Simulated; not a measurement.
Pd:
```
CELL_PARAMETERS angstrom
      2.62683     0.00000     0.00000
     -1.31342     2.27490     0.00000
      0.00000     0.00000    26.00000
ATOMIC_POSITIONS crystal
  Pd 0.00000 0.00000 0.50000
```
The layer is periodic in x and y and isolated along z.

Relaxed with PBE.

**Question.** All from the unnamed program at the PBE level (PAW), unless another level is named. Give the electronic character.

**Answer.** metallic.

**Question.** Next, the work function?

**Answer.** 6.07 eV.

**Question.** Predict the gap with spin–orbit coupling.

**Answer.** none.

Space group P6/mmm (flat triangular-type). The layer was typed in or built on a layer type; whether it exists free-standing was not checked. It is flat by the symmetry kept. The cell was relaxed with PBE under the symmetry of its start; whether a distortion lowers the energy is not shown. The workflow began spin-polarised and lost its moments. The cell computed holds one atom, so no antiferromagnetic order was within reach. Scalar-relativistic: spin–orbit coupling is off unless named, which matters more the heavier the elements.

Potentials: the later of the program's two PAW sets.
